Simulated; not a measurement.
**YAl3N4 and its competing phases**

Computed with DFT PBE, scalar-relativistic, plane waves, PAW. Settings: cutoff 420 eV, Γ-centred meshes spaced at most about 0.3 Å⁻¹ (2π included), Gaussian smearing. No spin polarisation.

Formation energies are uncorrected and refer to the elements' standard structures at the same level (N₂ as a molecule).

Temperature and zero-point effects are left out.

The competitors are the elements and 7 reference phases of this chemical system (from databases or known types: AlN, Y2Al, Y3Al2, YAl, YAl2, YAl3, YN), relaxed at the same level; other known phases may be missing.

The candidate was reached from: Y and Al ordered on rock salt sites.

```xyz
8
Lattice="3.0716 -4.2870 0.0000 3.0716 4.2870 0.0000 0.0000 0.0000 3.0828" Properties=species:S:1:pos:R:3 pbc="T T T"
Y     3.0716    0.0000    0.0000
Al    0.0000    0.0000    0.0000
Al    1.5358    2.1435    1.5414
Al    1.5358   -2.1435    1.5414
N     3.0716   -2.2742    0.0000
N     4.7595    0.0000    1.5414
N     1.3838    0.0000    1.5414
N     3.0716    2.2742    0.0000
```

The lowest competing mixture at this composition:

```
phase       space group             source  share of atoms  ΔE_f (eV/atom)
  AlN  P6_3mc (No. 186)  Materials Project          0.7500          -1.368
   YN   Fm-3m (No. 225)      textbook type          0.2500          -1.699
```

Task: What are the hull's energy here, the candidate's formation energy and its margin?

Result: The hull lies at -1.451 eV/atom, the weighted sum of the last column. The candidate has -1.074 eV/atom, which is 0.38 eV/atom above it. The candidate matches no cell in the subsets of the Crystallography Open Database and the Materials Project at hand. The margin is far too high for a likely synthesis.
